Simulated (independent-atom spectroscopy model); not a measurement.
Calculated for a thin film: kinematic factor at the mean atomic weight, Rutherford cross section in the laboratory frame with L'Ecuyer screening, area = atoms × cross section. Energy loss, isotope splitting and nuclear resonances are left out, resolution is ideal, and atoms about as light as the ion give no peak. Conditions: 1 MeV ⁴He ions, scattering angle 120°.

**Question.** Which composition gives this spectrum?

```
energy (keV)  relative intensity
         464                 4.5
         793                10.7
         937               100.0
```

In this model the signal per atom, relative to the largest, is 0.0112 for the peak at 464, 0.107 for the peak at 793, 1.00 for the peak at 937.

A. Cr₂WO₂
B. Cr₂WO₈
C. Cr₂WO₆
D. CrWO₄

**Answer.** D. Assignments: 464 O, 793 Cr, 937 W. Intensity over signal per atom gives O 4.5/0.0112 ≈ 400, Cr 10.7/0.107 ≈ 100, W 100.0/1.00 ≈ 100, in the ratio 4 : 1 : 1.
